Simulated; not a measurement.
Cs₄MnSb₂Cl₁₂: field gradients at two levels of theory

Cell: a Materials Project structure (computed, not necessarily an observed phase).

```
Cs Mn Sb Cl
1.0
     6.65502   -3.83869    0.00000
     6.65502    3.83869    0.00000
    -4.38971    0.00000   12.43705
Cs Mn Sb Cl
4 1 2 12
Direct
  0.62270 0.62270 0.86918
  0.37730 0.37730 0.13082
  0.87301 0.87301 0.61939
  0.12699 0.12699 0.38061
  0.50000 0.50000 0.50000
  0.25049 0.25049 0.75279
  0.74951 0.74951 0.24721
  0.38440 0.85075 0.61759
  0.14925 0.61560 0.38241
  0.61560 0.14925 0.38241
  0.85075 0.38440 0.61759
  0.38486 0.38486 0.61894
  0.61514 0.61514 0.38106
  0.13242 0.59909 0.86760
  0.40091 0.86758 0.13240
  0.86758 0.40091 0.13240
  0.59909 0.13242 0.86760
  0.13289 0.13289 0.86705
  0.86711 0.86711 0.13295
```

Atoms are numbered from 1 in the order listed; like atoms form one site, named after its first atom.

First run. Computed with an electronic-structure code: DFT, PBE, plane waves and PAW, scalar-relativistic, collinear spin, 420 eV cutoff, Γ-centred 4×4×3 k-points, Fermi–Dirac smearing 0.02 eV. Start moments as typed (μB): 5 on each Mn, none on the rest.

```
site  atom  V_zz (10²¹ V/m²)     η  m (μB)
 Cs1     1             -1.12  0.04    0.00
 Cs3     3              0.74  0.11    0.00
  Mn     5             -0.18  0.74    4.31
  Sb     6             -8.65  0.01    0.02
 Cl8     8             11.09  0.01    0.03
Cl12    12             11.08  0.01    0.03
Cl14    14             15.17  0.02    0.01
Cl18    18             15.24  0.02    0.01
```

Second run. The same atoms and settings, except that the functional is r2SCAN and the cutoff is 500 eV.

Task: Given the first result, estimate the second.

Result: 

```tsv
site	atom	V_zz	η	change of V_zz	m (μB)
Cs1	1	-1.15	0.04	-0.03	0.00
Cs3	3	0.72	0.13	-0.02	0.00
Mn	5	-0.19	0.74	-0.01	4.42
Sb	6	-9.76	0.01	-1.11	0.01
Cl8	8	10.04	0.00	-1.05	0.02
Cl12	12	10.04	0.00	-1.04	0.02
Cl14	14	15.04	0.02	-0.13	0.01
Cl18	18	15.10	0.02	-0.14	0.01
```

The largest change of V_zz is on Sb, from -8.65 to -9.76. In per cent, |V_zz| changes by -3 to +3 on Cs, +13 on Sb, -9 to -1 on Cl (all sites that start above 0.5).

Without spin–orbit coupling (the program notes it for Cs and Sb) the gradients can shift by some per cent, and by up to a factor of two, as the program warns. With these PAW files V_zz is typically within 2 to 3 % of all-electron values, but misses above 10 % occur on Sb. All moments are parallel here, as the start or the cell imposes; many such compounds order antiparallel, where fields and spin densities carried over to other atoms largely cancel. The magnetic order is the one that the run reached from its start moments, not necessarily the measured one.
For the second run: The largest force is 0.3 eV/Å, so the atoms aren't at the calculated equilibrium and relaxing them would move these values. The program didn't check the stability of this electronic state in full, so a lower one may lie near.

Time and hardware: of two timed runs behind this (inputs of 19 atoms), the shorter took 6.1 min of wall time and the longer 13 min, on 2 threads of Arm Neoverse N1. Launch command: `dft run input.yaml --threads 2 --pin off --max-ram 5120MiB --backend cpu --events-out ev --progress --plain --runs-dir out`. The hosts were shared, and the program was a development build.
